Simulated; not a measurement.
AlInSb$_{2}$:
```yaml
crystal:
  lattice:
    - [2.21957, 1.28147, 7.24206]
    - [-2.21957, 1.28147, 7.24206]
    - [0.00000, -2.56293, 7.24206]
  atoms:
    - { symbol: Al, position: [0.99945, 0.99945, 0.99945] }
    - { symbol: In, position: [0.50066, 0.50066, 0.50066] }
    - { symbol: Sb, position: [0.12084, 0.12084, 0.12084] }
    - { symbol: Sb, position: [0.62906, 0.62906, 0.62906] }
```

Relaxed with LDA. Special points in fractions of this cell's reciprocal vectors: Γ (0.000, 0.000, 0.000); T (0.500, 0.500, 0.500); H2 (0.812, 0.188, 0.500); H0 (0.500, -0.188, 0.188); L (0.500, 0.000, 0.000); S0 (0.344, -0.344, 0.000); S2 (0.656, 0.000, 0.344); F (0.500, 0.000, 0.500).

Q: List the band energies nearest the valence-band maximum at these points for the unnamed program at the LDA level (PAW).

A: In eV from the valence-band maximum; about four levels below and three above (degenerate sets whole), none deeper than 8.9 eV; points with the same levels are listed once.

```json
[
 {"k": "Γ", "below": "-1.19 -1.19 -0.20 0.00 0.00", "above": "0.46 0.83 2.86 2.86"},
 {"k": "T", "below": "-1.00 -1.00 -0.38 -0.38", "above": "0.91 1.39 3.35 3.35"},
 {"k": "H2", "below": "-3.39 -3.16 -1.98 -1.84", "above": "1.72 2.11 4.40"},
 {"k": "L", "below": "-2.90 -2.83 -2.04 -1.64", "above": "1.38 2.02 3.82"},
 {"k": "S0", "below": "-3.50 -3.11 -2.09 -1.81", "above": "1.60 2.84 3.40"},
 {"k": "F", "below": "-2.42 -2.37 -1.08 -1.02", "above": "0.64 1.12 1.24"}
]
```

Space group R3m. The workflow started from a Materials Project entry (that database holds measured and hypothetical structures alike); the Crystallography Open Database copy checked does not list it. With Al and In taken as one species the cell has the higher symmetry F-43m, so it may be an ordered model of a mixed-site phase. Whether it is the stable phase at ambient conditions was not checked. Symmetry was held in the LDA relaxation; of distortions, only those at the zone centre were tested. Spin–orbit coupling is left out wherever it is not named.

Potentials: the later of the program's two PAW sets.
